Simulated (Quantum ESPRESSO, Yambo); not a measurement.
Quasiparticle gap of GaP at +1 % isotropic strain

```xyz
4
Lattice="3.8731 0.0000 0.0000 -1.9366 3.3542 0.0000 0.0000 0.0000 6.3800" Properties=species:S:1:pos:R:3 pbc="T T T"
P      1.9366     1.1181     5.5759
P      0.0000     2.2362     2.3859
Ga     1.9366     1.1181     3.1902
Ga     0.0000     2.2362     0.0002
```

The PBEsol cell relaxed from Materials Project entry mp-8882 was given an isotropic strain of +1 % on all lattice vectors, and the atoms were relaxed again.

Starting point: PBE (stringent potentials; pw.x of Quantum ESPRESSO, ONCV potentials, scalar-relativistic). G0W0 in Yambo: 3×3×2 Γ-centred k mesh, bands 9 to 361 and a 15 Ry block in the screening, 361 bands in G with the Bruneval-Gonze terminator, plasmon pole fitted at 27.2 eV.

The PBE gap along the band path is 1.30 eV and the PBE gap between the mesh's edge points (Γ → Γ) is 1.30 eV. The G0W0 gap between the same points is 2.10 eV.

| k point | band | E PBE (eV) | E QP (eV) | shift (eV) | Z |
|---|---|---|---|---|---|
| Γ | VB | 0.00 | -0.75 | -0.75 | 0.78 |
| Γ | CB | 1.30 | 1.35 | 0.04 | 0.79 |
| A | VB | -0.68 | -1.45 | -0.77 | 0.78 |
| A | CB | 2.06 | 2.14 | 0.08 | 0.79 |
| H | VB | -1.69 | -2.43 | -0.74 | 0.78 |
| H | CB | 2.45 | 2.49 | 0.03 | 0.80 |

Energies count from the PBE valence-band maximum.

Convergence of the G0W0 settings was not tested. The k mesh is coarse.

Spin-orbit splittings are left out.

This is not the ordinary phase of the substance; no match was found in the copy of COD used, and its stability was not checked.
